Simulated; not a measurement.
Here is the system:

BaSi:
Space group Cmcm (No. 63); a = 5.070 Å, b = 12.017 Å, c = 4.150 Å, α = 90.00°, β = 90.00°, γ = 90.00°

```
atom  site  symmetry       x       y       z
----  ----  --------  ------  ------  ------
Ba      4c       m2m  0.0000  0.1390  0.7500
Si      4c       m2m  0.0000  0.5576  0.2500
```
(The calculation used a cell of 4 atoms; values per cell refer to that cell.)

This is the r²SCAN-relaxed structure.

Q: All from DFT-r²SCAN with PAW potentials, unless another level is named. Predict the electronic character.

A: metallic (no gap).

Q: Give the formation energy from the elements (no fitted shifts).

A: -0.53 eV/atom.

Q: Give the density of states at the Fermi level.

A: 0.20 states/eV per atom (mean over ±0.08 eV).

The workflow started from a Materials Project entry (that database holds measured and hypothetical structures alike); the Crystallography Open Database files this formula in space group No. 63, but the cells were not matched. Whether it is the stable phase at ambient conditions was not checked. The cell was relaxed with r²SCAN under the symmetry of its start; its stability against distortions is not shown here. The references are the lowest solids computed at this level, not always the standard phases. Spin–orbit coupling is left out wherever it is not named.

Potentials: the later of the program's two PAW sets.
